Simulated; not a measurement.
Geometry optimisation: input, command and trajectory.

```yaml
crystal:
  lattice:
    - [4.6422465489, 0.0, 0.0]
    - [0.0, 4.6422465489, 0.0]
    - [0.0, 0.0, 4.6422465489]
  atoms:
    - { symbol: Hf, position: [0.134, 0.134, 0.134] }
    - { symbol: Hf, position: [0.366, 0.866, 0.634] }
    - { symbol: Hf, position: [0.634, 0.366, 0.866] }
    - { symbol: Hf, position: [0.866, 0.634, 0.366] }
    - { symbol: O, position: [0.8445, 0.8445, 0.8445] }
    - { symbol: O, position: [0.6555, 0.1555, 0.3445] }
    - { symbol: O, position: [0.3445, 0.6555, 0.1555] }
    - { symbol: O, position: [0.1555, 0.3445, 0.6555] }
basis:
  ecutwfc: 420
kpoints:
  mp_grid: { grid: [4, 4, 4] }
hamiltonian:
  xc: pbe
scf:
  occupations: { method: gaussian, width: 0.1 }
  lower_state_search: "off"
output:
  forces: true
  stress: true
  eigenvalues: true
relax:
  adjacent_minimum: "off"
  f_tol: 0.04
  max_steps: 70
  cell: { stress_tol: 0.4 }
```

```bash
dft run input.yaml --threads 1 --pin off --max-ram 2560MiB --backend cpu --events-out ev --progress --plain --runs-dir out
```

Theory: DFT PBE, scalar-relativistic, plane waves, PAW.

Of 12 frames 10 are shown, positions in Å and forces in eV/Å; the SCF threshold varies from step to step. Steps run on the plane waves of an earlier cell, with a Pulay correction in the pressure. The basis is chosen afresh for the last frame, the zero of the energies, and at times for earlier ones too; energy and pressure step there, also at an unchanged geometry. 

```xyz
8
Lattice="4.6422 0.0000 0.0000 0.0000 4.6422 0.0000 0.0000 0.0000 4.6422" Properties=species:S:1:pos:R:3:forces:R:3 pbc="T T T" step=1 free_energy_over_end_meV_per_atom=825.98 pressure_GPa=5.12
Hf    0.6221    0.6221    0.6221    0.8479    0.8479    0.8479
Hf    1.6991    4.0202    2.9432   -0.8479   -0.8479    0.8479
Hf    2.9432    1.6991    4.0202    0.8479   -0.8479   -0.8479
Hf    4.0202    2.9432    1.6991   -0.8479    0.8479   -0.8479
O     3.9204    3.9204    3.9204    0.8284    0.8284    0.8284
O     3.0430    0.7219    1.5993   -0.8284   -0.8284    0.8284
O     1.5993    3.0430    0.7219    0.8284   -0.8284   -0.8284
O     0.7219    1.5993    3.0430   -0.8284    0.8284   -0.8284
8
Lattice="4.6475 0.0000 0.0000 0.0000 4.6475 0.0000 0.0000 0.0000 4.6475" Properties=species:S:1:pos:R:3:forces:R:3 pbc="T T T" step=2 free_energy_over_end_meV_per_atom=580.47 pressure_GPa=2.92
Hf    0.7296    0.7296    0.7296    0.5940    0.5940    0.5940
Hf    1.5941    3.9178    3.0534   -0.5940   -0.5940    0.5940
Hf    3.0534    1.5941    3.9178    0.5940   -0.5940   -0.5940
Hf    3.9178    3.0534    1.5941   -0.5940    0.5940   -0.5940
O     4.0176    4.0176    4.0176    0.7844    0.7844    0.7844
O     2.9536    0.6299    1.6938   -0.7844   -0.7844    0.7844
O     1.6938    2.9536    0.6299    0.7844   -0.7844   -0.7844
O     0.6299    1.6938    2.9536   -0.7844    0.7844   -0.7844
8
Lattice="4.6670 0.0000 0.0000 0.0000 4.6670 0.0000 0.0000 0.0000 4.6670" Properties=species:S:1:pos:R:3:forces:R:3 pbc="T T T" step=3 free_energy_over_end_meV_per_atom=418.13 pressure_GPa=8.05
Hf    0.8032    0.8032    0.8032    0.0296    0.0296    0.0296
Hf    1.5303    3.8638    3.1367   -0.0296   -0.0296    0.0296
Hf    3.1367    1.5303    3.8638    0.0296   -0.0296   -0.0296
Hf    3.8638    3.1367    1.5303   -0.0296    0.0296   -0.0296
O     4.1467    4.1467    4.1467    0.7125    0.7125    0.7125
O     2.8538    0.5203    1.8132   -0.7125   -0.7125    0.7125
O     1.8132    2.8538    0.5203    0.7125   -0.7125   -0.7125
O     0.5203    1.8132    2.8538   -0.7125    0.7125   -0.7125
8
Lattice="4.8388 0.0000 0.0000 0.0000 4.8388 0.0000 0.0000 0.0000 4.8388" Properties=species:S:1:pos:R:3:forces:R:3 pbc="T T T" step=5 free_energy_over_end_meV_per_atom=117.08 pressure_GPa=4.56
Hf    0.8611    0.8611    0.8611    0.5306    0.5306    0.5306
Hf    1.5583    3.9777    3.2805   -0.5306   -0.5306    0.5306
Hf    3.2805    1.5583    3.9777    0.5306   -0.5306   -0.5306
Hf    3.9777    3.2805    1.5583   -0.5306    0.5306   -0.5306
O     4.5344    4.5344    4.5344    0.2920    0.2920    0.2920
O     2.7239    0.3045    2.1150   -0.2920   -0.2920    0.2920
O     2.1150    2.7239    0.3045    0.2920   -0.2920   -0.2920
O     0.3045    2.1150    2.7239   -0.2920    0.2920   -0.2920
8
Lattice="4.9368 0.0000 0.0000 0.0000 4.9368 0.0000 0.0000 0.0000 4.9368" Properties=species:S:1:pos:R:3:forces:R:3 pbc="T T T" step=6 free_energy_over_end_meV_per_atom=45.87 pressure_GPa=0.51
Hf    0.9477    0.9477    0.9477    0.5822    0.5822    0.5822
Hf    1.5206    3.9890    3.4161   -0.5822   -0.5822    0.5822
Hf    3.4161    1.5206    3.9890    0.5822   -0.5822   -0.5822
Hf    3.9890    3.4161    1.5206   -0.5822    0.5822   -0.5822
O     4.7456    4.7456    4.7456   -0.2862   -0.2862   -0.2862
O     2.6596    0.1912    2.2772    0.2862    0.2862   -0.2862
O     2.2772    2.6596    0.1912   -0.2862    0.2862    0.2862
O     0.1912    2.2772    2.6596    0.2862   -0.2862    0.2862
8
Lattice="4.9156 0.0000 0.0000 0.0000 4.9156 0.0000 0.0000 0.0000 4.9156" Properties=species:S:1:pos:R:3:forces:R:3 pbc="T T T" step=7 free_energy_over_end_meV_per_atom=28.59 pressure_GPa=2.31
Hf    1.0660    1.0660    1.0660    0.0168    0.0168    0.0168
Hf    1.3918    3.8496    3.5238   -0.0168   -0.0168    0.0168
Hf    3.5238    1.3918    3.8496    0.0168   -0.0168   -0.0168
Hf    3.8496    3.5238    1.3918   -0.0168    0.0168   -0.0168
O     4.8064    4.8064    4.8064   -0.1811   -0.1811   -0.1811
O     2.5670    0.1092    2.3486    0.1811    0.1811   -0.1811
O     2.3486    2.5670    0.1092   -0.1811    0.1811    0.1811
O     0.1092    2.3486    2.5670    0.1811   -0.1811    0.1811
8
Lattice="4.9345 0.0000 0.0000 0.0000 4.9345 0.0000 0.0000 0.0000 4.9345" Properties=species:S:1:pos:R:3:forces:R:3 pbc="T T T" step=8 free_energy_over_end_meV_per_atom=21.61 pressure_GPa=-1.05
Hf    1.0282    1.0282    1.0282   -0.0113   -0.0113   -0.0113
Hf    1.4390    3.9063    3.4955    0.0113    0.0113   -0.0113
Hf    3.4955    1.4390    3.9063   -0.0113    0.0113    0.0113
Hf    3.9063    3.4955    1.4390    0.0113   -0.0113    0.0113
O     4.7804    4.7804    4.7804   -0.0069   -0.0069   -0.0069
O     2.6213    0.1541    2.3131    0.0069    0.0069   -0.0069
O     2.3131    2.6213    0.1541   -0.0069    0.0069    0.0069
O     0.1541    2.3131    2.6213    0.0069   -0.0069    0.0069
8
Lattice="4.9220 0.0000 0.0000 0.0000 4.9220 0.0000 0.0000 0.0000 4.9220" Properties=species:S:1:pos:R:3:forces:R:3 pbc="T T T" step=10 free_energy_over_end_meV_per_atom=1.07 pressure_GPa=1.94
Hf    1.0198    1.0198    1.0198    0.0087    0.0087    0.0087
Hf    1.4412    3.9022    3.4808   -0.0087   -0.0087    0.0087
Hf    3.4808    1.4412    3.9022    0.0087   -0.0087   -0.0087
Hf    3.9022    3.4808    1.4412   -0.0087    0.0087   -0.0087
O     4.7606    4.7606    4.7606   -0.0089   -0.0089   -0.0089
O     2.6224    0.1614    2.2996    0.0089    0.0089   -0.0089
O     2.2996    2.6224    0.1614   -0.0089    0.0089    0.0089
O     0.1614    2.2996    2.6224    0.0089   -0.0089    0.0089
8
Lattice="4.9415 0.0000 0.0000 0.0000 4.9415 0.0000 0.0000 0.0000 4.9415" Properties=species:S:1:pos:R:3:forces:R:3 pbc="T T T" step=11 free_energy_over_end_meV_per_atom=0.45 pressure_GPa=0.20
Hf    1.0269    1.0269    1.0269   -0.0040   -0.0040   -0.0040
Hf    1.4438    3.9146    3.4977    0.0040    0.0040   -0.0040
Hf    3.4977    1.4438    3.9146   -0.0040    0.0040    0.0040
Hf    3.9146    3.4977    1.4438    0.0040   -0.0040    0.0040
O     4.7856    4.7856    4.7856   -0.0002   -0.0002   -0.0002
O     2.6267    0.1559    2.3149    0.0002    0.0002   -0.0002
O     2.3149    2.6267    0.1559   -0.0002    0.0002    0.0002
O     0.1559    2.3149    2.6267    0.0002   -0.0002    0.0002
8
Lattice="4.9415 0.0000 0.0000 0.0000 4.9415 0.0000 0.0000 0.0000 4.9415" Properties=species:S:1:pos:R:3:forces:R:3 pbc="T T T" step=12 free_energy_over_end_meV_per_atom=0.00 pressure_GPa=0.21
Hf    1.0269    1.0269    1.0269   -0.0036   -0.0036   -0.0036
Hf    1.4438    3.9146    3.4977    0.0036    0.0036   -0.0036
Hf    3.4977    1.4438    3.9146   -0.0036    0.0036    0.0036
Hf    3.9146    3.4977    1.4438    0.0036   -0.0036    0.0036
O     4.7856    4.7856    4.7856   -0.0005   -0.0005   -0.0005
O     2.6267    0.1559    2.3149    0.0005    0.0005   -0.0005
O     2.3149    2.6267    0.1559   -0.0005    0.0005    0.0005
O     0.1559    2.3149    2.6267    0.0005   -0.0005    0.0005
```

The start puts this composition into another compound's structure type, which needn't suit it. At the end the space group is P2_13 (tolerance 0.05 Å).

The run took 2.4 min on 1 thread of Intel(R) Xeon(R) Platinum 8259CL CPU @ 2.50GHz (Skylake/Cascade Lake), with other jobs on the host, peak memory 0.47 GiB.

The k mesh is coarse. Spin–orbit coupling is left out, which can shift energies with elements as heavy as these.